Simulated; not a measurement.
Starting cell, PbS (rock salt):

```xyz
4
Lattice="0.0000 5.8457 5.8457 2.9228 2.9228 5.8457 2.9228 2.9228 0.0000" Properties=species:S:1:pos:R:3 pbc="T T T"
Pb     0.0000     0.0000     0.0000
Pb     2.9228     5.8457     2.9228
S      2.9228     2.9228     2.9228
S      2.9228     5.8457     5.8457
```

The atoms are displaced by Q × the pattern below (from a DFPT mode at X = (0.5, 0.5, 0.0), largest move 1; Q in Å), at fixed cell. It is one choice among 2 degenerate patterns. (q is in reciprocal vectors of the primitive cell; the cell shown is doubled to hold the pattern.)

```
atom      x       y      z
----  -----  ------  -----
Pb1   0.000  -0.079  0.000
Pb2   0.000   0.079  0.000
S3    0.000  -1.000  0.000
S4    0.000   1.000  0.000
```

Level of theory: LDA (plane waves to 420 eV, PAW, scalar-relativistic). k mesh 14×14×14 (Γ-centred), Fermi-Dirac smearing 0.05 eV. E stands for the smeared free energy. PbS was relaxed with its symmetry unable to fall. Spin-orbit coupling is left out, though Pb is heavy. The relaxation of PbS began in Pnma and ended in this group. The zero of ΔE is the undisplaced structure.

| Q (Å) | ΔE (meV/cell) |
|---|---|
| -0.2800 | 160.1 |
| -0.2333 | 101.9 |
| -0.1867 | 60.4 |
| -0.1400 | 31.9 |
| -0.0933 | withheld |
| -0.0467 | 3.3 |
| 0.0000 | 0.0 |
| 0.0467 | 3.3 |
| 0.0933 | withheld |
| 0.1400 | 31.9 |
| 0.1867 | 60.4 |
| 0.2333 | 101.9 |
| 0.2800 | 160.1 |

Task: Fit an even polynomial form (powers 2, 4) to the given rows and predict ΔE at Q = 0.0933.

Result: Least squares on the 11 given rows: ΔE = (1487)·Q² + (7083)·Q⁴, in meV/cell with Q in Å; root-mean-square residual 0.03 meV/cell. At 0.0933 the fit gives 13.5 meV/cell; the calculation gives 13.5 meV/cell, the same to the digits shown. The quadratic term alone would give 12.9 meV/cell.

(A displaced cell: forces are minus the slopes of the energy, force constants its curvatures, and phonons follow from these.)
